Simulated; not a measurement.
SnSe:
```yaml
crystal:
  lattice:
    - [1.93722, -5.79098, 0.00000]
    - [1.93722, 5.79098, 0.00000]
    - [0.00000, 0.00000, 6.04928]
  atoms:
    - { symbol: Sn, position: [0.15574, 0.84426, 0.25000] }
    - { symbol: Sn, position: [0.84426, 0.15574, 0.75000] }
    - { symbol: Se, position: [0.81884, 0.18116, 0.25000] }
    - { symbol: Se, position: [0.18116, 0.81884, 0.75000] }
```

Relaxed with r²SCAN+D4.

### Question
Give the Bader charges and basin volumes of the independent atoms, DFT-r²SCAN+D4 with PAW potentials.

### Answer


```
atom  Bader charge (e)  Bader volume (Å³)
----  ----------------  -----------------
Sn1              +0.88               31.6
Se3              -0.88               34.9
```

Space group Cmcm. This is a known high-temperature phase of the composition, computed here at zero pressure and temperature. The r²SCAN+D4 relaxation kept the symmetry of its start. At this level the phase is dynamically unstable (imaginary phonons). Scalar-relativistic: spin–orbit coupling is off unless named, which matters more the heavier the elements.

Potentials: the later of the program's two PAW sets.
